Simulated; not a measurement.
Level of theory: DFT PBE, scalar-relativistic, plane waves, PAW. Settings: cutoff 420 eV, Γ-centred meshes spaced at most about 0.3 Å⁻¹, and about 0.25 Å⁻¹ or finer for metals (2π included), Gaussian smearing. No spin polarisation in the final relaxations.

Temperature and zero-point effects are left out. All come from trial cells, and lower structures may exist.

Problem. Order these relaxed structures of Mo2Ru by energy, lowest first, with the energy over the lowest of them.
A.

Space group P6_3/mmc (No. 194). a = 2.766 Å, b = 2.766 Å, c = 13.779 Å, α = 90.00°, β = 90.00°, γ = 120.00°
```
atom  site  symmetry       x       y       z
  Mo    4f       3m. 0.3333  0.6667  0.0892
  Ru    2d      -6m2  0.3333  0.6667  0.7500
```

B.

Space group I4/mmm (No. 139). a = 3.153 Å, b = 3.153 Å, c = 9.262 Å, α = 90.00°, β = 90.00°, γ = 90.00°
```json
{"atom": "Mo", "site": "4e", "symmetry": "4mm", "x": "0.5000", "y": "0.5000", "z": "0.1727"}
{"atom": "Ru", "site": "2a", "symmetry": "4/mmm", "x": "0.0000", "y": "0.0000", "z": "0.0000"}
```

Solution. A (0 meV/atom), B (41 meV/atom). Forms: Counting all near atoms (those within 1.25 times the shortest distance at each site; a plus sign parts nearer from farther groups): A has Mo 12, Ru 12; B has Mo 8+6, Ru 8+6. Even the lowest lies +0.18 eV/atom against the elements.

Cells relaxed within their symmetry can be saddle points. Some structure types and database cells were kept out of the candidates from the start, so a known form may be missing.

Run times: of two of the runs behind this (PBE cell relaxation; inputs of 3 to 6 atoms), the shorter took 2.1 min of wall time and the longer 2.6 min, on one thread of Arm Neoverse V1. Launch command: `dft run input.yaml --threads 1 --pin off --max-ram 2560MiB --backend cpu --events-out ev --progress --plain --runs-dir out`. The hosts were shared with other jobs. The program was a development build.
